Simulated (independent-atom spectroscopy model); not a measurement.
**AlN: electron backscattering and penetration**

Material: AlN, density 3.26 g/cm³ (nominal value). Simulated by single-scattering Monte Carlo in a thick homogeneous target (6000 tracks per energy, so values carry statistical noise): Dirac partial-wave elastic cross sections of free atoms and continuous slowing down by the Joy-Luo formula, without straggling or secondary electrons. Tracks are followed down to 3 % of the beam energy or 100 eV, whichever is larger.

Beam tilt 70° from the normal.

| beam (keV) | backscatter coefficient | mean exit energy / beam energy | depth holding 99 % of tracks (nm) | median deposition depth (nm) | radius holding 90 % of exits (nm) |
| --- | --- | --- | --- | --- | --- |
| 7 | 0.44 | 0.74 | 370 | 89 | 290 |
| 25 | 0.44 | 0.74 | 3400 | 840 | 2700 |
| 30 | 0.44 | 0.74 | 4700 | 1100 | 3700 |

Run: 1.3 s of CPU time on 1 thread of Intel(R) Xeon(R) Processor @ 2.60GHz (shared host), peak memory 0.87 GiB.
